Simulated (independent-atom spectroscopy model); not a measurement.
**X-ray reflectivity of Ti / SiO₂**

Simulated: specular X-ray reflectivity by Parratt recursion with Névot-Croce roughness and Henke factors; no beam divergence or background; θ is the grazing angle of incidence, not 2θ. Photon energy 6930.3 eV; layers from the top.

| layer | density (g/cm³) | thickness (nm) | roughness of its top (nm) |
| --- | --- | --- | --- |
| Ti | 4.51 | 2.83 | 0.63 |
| SiO₂ | 2.2 | substrate | 0.79 |

(θ (°), log₁₀ R): (0.100, -0.03), (0.150, -0.05), (0.200, -0.07), (0.250, -0.19), (0.300, -0.89), (0.350, -1.18), (0.400, -1.39), (0.450, -1.57), (0.500, -1.72), (0.550, -1.86), (0.600, -1.99), (0.650, -2.11), (0.700, -2.23), (0.750, -2.35), (0.800, -2.47), (0.850, -2.59), (0.900, -2.71), (0.950, -2.83), (1.000, -2.95), (1.050, -3.08), (1.100, -3.20), (1.150, -3.33), (1.200, -3.47), (1.250, -3.60), (1.300, -3.74), (1.350, -3.89), (1.400, -4.03), (1.450, -4.18), (1.500, -4.33), (1.550, -4.48), (1.600, -4.63), (1.650, -4.78), (1.700, -4.91), (1.750, -5.04), (1.800, -5.15), (1.850, -5.25), (1.900, -5.34), (1.950, -5.41), (2.000, -5.48), (2.050, -5.54), (2.100, -5.60), (2.150, -5.66), (2.200, -5.72), (2.250, -5.78), (2.300, -5.85), (2.350, -5.92), (2.400, -5.99), (2.450, -6.07), (2.500, -6.16), (2.550, -6.25), (2.600, -6.34), (2.650, -6.44), (2.700, -6.54), (2.750, -6.65), (2.800, -6.75), (2.850, -6.87), (2.900, -6.98), (2.950, -7.10), (3.000, -7.21), (3.050, -7.34)

The reflectivity stays below one half from 0.3° on. Away from its ends the grid shows no minima deeper than 0.02 in log₁₀ R, and log₁₀ R is -7.3 at 3.05°.
